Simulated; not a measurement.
**WC-type CmP**

Method: PBE, scalar-relativistic; collinear spin; PAW, 420 eV, Γ-centred 10×10×10 mesh, 0.05 eV Gaussian smearing. The datasets are the program's generated set soft_2.

```xyz
2
Lattice="3.9597 0.0000 0.0000 -1.9798 3.4292 0.0000 0.0000 0.0000 3.6093" Properties=species:S:1:pos:R:3 pbc="T T T"
Cm    0.0000    0.0000    0.0000
P     1.9798    1.1431    1.8047
```

This is a trial structure: such lanthanide and actinide compounds mostly take the rock-salt structure.

The geometry is fixed. Moments are started on Cm in several ways. q is the propagation vector of an order in a doubled cell, in units of this cell's reciprocal vectors; doubled cells take an equivalent mesh or are counted from a ferromagnetic run in the same cell, unless said otherwise. Energies count from the first row, the state in which the cell was relaxed.

The starts:
- ferromagnetic
- no spin polarisation
- antiparallel, q = (0, 0, 1/2)
- antiparallel, q = (0, 1/2, 0)
- antiparallel, q = (0, 1/2, 1/2)

Which start ends lowest?

Lowest: ferromagnetic.

```json
{"start": "ferromagnetic", "largest typed moment (μB)": "7.35", "ΔE (meV/atom)": "0.0", "gap on the mesh (eV)": "metal", "P (GPa)": "-0.1", "final spin moments (μB)": "Cm 6.68; P -0.07"}
{"start": "no spin polarisation", "largest typed moment (μB)": "0.00", "ΔE (meV/atom)": "2476.5", "gap on the mesh (eV)": "metal", "P (GPa)": "-8.9", "final spin moments (μB)": "none"}
{"start": "antiparallel, q = (0, 0, 1/2)", "largest typed moment (μB)": "7.00", "ΔE (meV/atom)": "11.8", "gap on the mesh (eV)": "metal", "P (GPa)": "0.4", "final spin moments (μB)": "Cm 6.64, -6.64"}
{"start": "antiparallel, q = (0, 1/2, 0)", "largest typed moment (μB)": "7.00", "ΔE (meV/atom)": "10.4", "gap on the mesh (eV)": "metal", "P (GPa)": "0.3", "final spin moments (μB)": "Cm 6.65, -6.65"}
{"start": "antiparallel, q = (0, 1/2, 1/2)", "largest typed moment (μB)": "7.00", "ΔE (meV/atom)": "10.8", "gap on the mesh (eV)": "metal", "P (GPa)": "0.4", "final spin moments (μB)": "Cm 6.62, -6.62"}
```

The program noted a lower state or an instability beside: antiparallel, q = (0, 0, 1/2); antiparallel, q = (0, 1/2, 0); antiparallel, q = (0, 1/2, 1/2). The lower rows of the table may be what it saw.

The row without spin polarisation prices the pairing of the open shell's electrons, not a magnetic ordering energy.

Only orders that fit these small cells were tried, so the real crystal's order may be another.

Hund's first rule gives Cm³⁺ with 7 f electrons 7 unpaired spins, a spin moment of 7 μB; the run has 6.68 μB on Cm (atomic spheres) and 7.18 f electrons on orthogonalised orbitals. The moment is close to the ion's, so in this run the shell is localised and nearly fully polarised.

Semilocal functionals without a Hubbard U often give a metal, as here, for f-electron compounds that are insulators. Spin–orbit coupling is left out. Site moments are of spin, integrated over atomic spheres.

A lower state of the open shells can't be excluded.

Run times: 7 of the runs behind this (inputs of 2 to 4 atoms) took 6.8 to 50 s of wall time each (median 39 s), on 2 threads (processor not recorded). Among them: PBE single point (5 runs, 2 to 4 atoms), 6.8 to 50 s each; PBE fixed-volume relaxation (2 atoms), 39 s. This isn't a like-for-like benchmark. The program was a development build.
